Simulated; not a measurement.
Crystals of one structure type (wurtzite) and one family of elements, relaxed and computed with r²SCAN in a plane-wave PAW code; HSE06 gaps on those cells, from k-meshes of 6×6×3 (GaAs, InP) to 9×9×5 (BN). Such meshes can miss the band edges of indirect gaps, which then read too high.

```
crystal  gap (eV)  HSE06 gap (eV)
-------  --------  --------------
GaAs         0.98               ?
InP          1.09            1.42
BP           1.19            1.70
BAs          1.33            1.78
GaN          2.35            3.20
AlN          4.87            5.60
BN           5.74            6.52
```

Question: Fit a straight line to E_g(HSE06) against E_g and predict the withheld value.

Answer: Least squares on the 6 shown rows: E_g(HSE06) = 1.073 × E_g + (0.407), with a scatter of 0.13. For GaAs this gives 1.46. The run itself gave 1.36, a miss of 0.10.

Not the usual ambient phase: GaAs, wurtzite; InP, wurtzite; BP, wurtzite; BAs, wurtzite; BN, wurtzite. All cells were relaxed under the symmetry of their starts (and spin orders); stability against distortions was not tested throughout. Scalar-relativistic: spin–orbit coupling is off unless named, which matters more the heavier the elements.

Potentials: the earlier of the program's two PAW sets. The files were generated under PBE; for other functionals the program regenerates the frozen cores, and for LDA and PBEsol the local potential too.
